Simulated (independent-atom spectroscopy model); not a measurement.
## Angle-resolved photoemission from 0.44 nm B₄C on SiO₂

Simulated: angle-resolved photoelectron peak ratio of a uniform film on a substrate, with effective attenuation lengths from TPP-2M inelastic mean free paths (nominal band gaps) corrected for elastic scattering by the single-scattering albedo, Dirac-Hartree-Slater cross sections, magic-angle geometry in the dipole approximation. Angles are from the surface normal. Film B₄C (2.38 g/cm³) on SiO₂ (2.2 g/cm³), photon energy 9251.7 eV, peaks B 1s (film) and Si 1s (substrate).

Attenuation lengths: 15.4 nm for the film peak in the film, 12.9 nm for the substrate peak in the film and 15.2 nm in the substrate.

The ratio is R = R∞·[1 − exp(−d/(L_f cos θ))]/exp(−d/(L_s cos θ)), with L_f and L_s the first two lengths and R∞ = 0.05797 the ratio of the bulk signals, which holds the third.

```csv
emission angle (°),film/substrate ratio
0,0.00169
10,0.00172
20,0.00180
30,0.00196
40,0.00222
45,0.00241
50,0.00266
55,0.00300
```
